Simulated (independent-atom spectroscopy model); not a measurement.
**X-ray fluorescence of MgScBO₄**

Material: MgScBO₄, density 3.227 g/cm³ (from a DFT-relaxed cell). Calculated with the Sherman equation for a thick sample under monochromatic light: primary fluorescence only, ideal detector. Only a fixed set of main lines is modelled (Kα, Kβ; from Sc Lℓ, Lη, Lα, Lβ1-4,6,15, Lγ1-3; from Gd Mα and Mβ, which are rough), and Siegbahn partners within 80 eV are merged at their weighted mean. Lines under 1 keV or 0.3 % are left out.

Conditions: 12 keV photons, incidence 30°, take-off 60° from the surface.

| energy (keV) | assignment | relative intensity | depth (μm) |
| --- | --- | --- | --- |
| 4.089 | Sc Kα1,2 | 100.0 | 16 |
| 4.460 | Sc Kβ1,3 | 15.4 | 20 |

The depth is the 1/e sampling depth of each line in this geometry.

No peak is listed for Mg, B, O: its lines are not excited, lie outside the range or fall under the cut.
